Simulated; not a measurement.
SrHfO3 in space group I4/mcm (No. 140; Sr on 4b, Hf on 4c, O on 8h, O on 4a) at seven volumes, PBEsol (plane waves, PAW), shape and atoms relaxed at each. One row is withheld.

```json
[
 {"V (Å³/atom)": "12.289", "P (GPa)": "18.13", "gap on the k-mesh (eV)": "4.15"},
 {"V (Å³/atom)": "12.694", "P (GPa)": "11.13", "gap on the k-mesh (eV)": "4.14"},
 {"V (Å³/atom)": "13.099", "P (GPa)": "?", "gap on the k-mesh (eV)": "?"},
 {"V (Å³/atom)": "13.504", "P (GPa)": "0.00", "gap on the k-mesh (eV)": "4.09"},
 {"V (Å³/atom)": "13.909", "P (GPa)": "-4.43", "gap on the k-mesh (eV)": "4.02"},
 {"V (Å³/atom)": "14.314", "P (GPa)": "-8.25", "gap on the k-mesh (eV)": "3.93"},
 {"V (Å³/atom)": "14.719", "P (GPa)": "-11.49", "gap on the k-mesh (eV)": "3.83"}
]
```

### Question
Fit the shown pressures and predict the withheld one.

### Answer
Third-order Birch–Murnaghan: P = (3/2)B₀(x^(7/2) − x^(5/2))[1 + (3/4)(B′ − 4)(x − 1)] with x = (V₀/V)^(2/3). Least squares on the six rows gives V₀ = 13.503 Å³/atom, B₀ = 158.9 GPa, B′ = 4.06. At V = 13.099, x = 1.0205 and P = 5.13 GPa. The run itself gave 5.14 GPa.

### Question
Do the same for the gap.

### Answer
A parabola in y = ln(V/V₀) gives E_g = 4.08 + (-1.8)y + (-13)y² eV; at y = -0.0304 that is 4.13 eV. The run gave 4.12 eV.

The workflow started from a Materials Project entry (that database holds measured and hypothetical structures alike); the Crystallography Open Database copy checked does not list it. COD files the formula under space group No. 62, 63, 221. Whether it is the stable phase at ambient conditions was not checked. Symmetry was held in the PBEsol relaxation; whether a distortion lowers the energy is not shown. The run is not spin-polarised. Spin–orbit coupling is left out wherever it is not named.

Potentials: the later of the program's two PAW sets.
